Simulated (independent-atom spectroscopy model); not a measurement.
# WBr₄: neutron scattering length density

Material: WBr₄, density 5.763 g/cm³ (from a DFT-relaxed cell). Calculated from tabulated bound coherent scattering lengths (real part) and cross sections, with absorption scaled as 1/v; nuclear scattering only.

Input settings:

```yaml
task: "neutron"
elements: ["W", "Br"]
counts: [1, 4]
density: 5.763   # g/cm^3
wavelength: 2.5   # A
hydrogen: "none present"
```

Wavelength 2.5 Å.

```
Scattering length density                                : 2.20 × 10⁻⁶ Å⁻²
Critical q                                               : 0.0105 Å⁻¹
Absorption coefficient                                   : 0.440 cm⁻¹
Incoherent coefficient                                   : 0.0140 cm⁻¹
N × coherent cross section (no crystal structure)        : 0.180 cm⁻¹
1/e length, absorption and incoherent                    : 22.0 mm
X-ray scattering length density at Cu Kα (rₑNΣf₁, Henke) : 40.1 × 10⁻⁶ Å⁻²
```
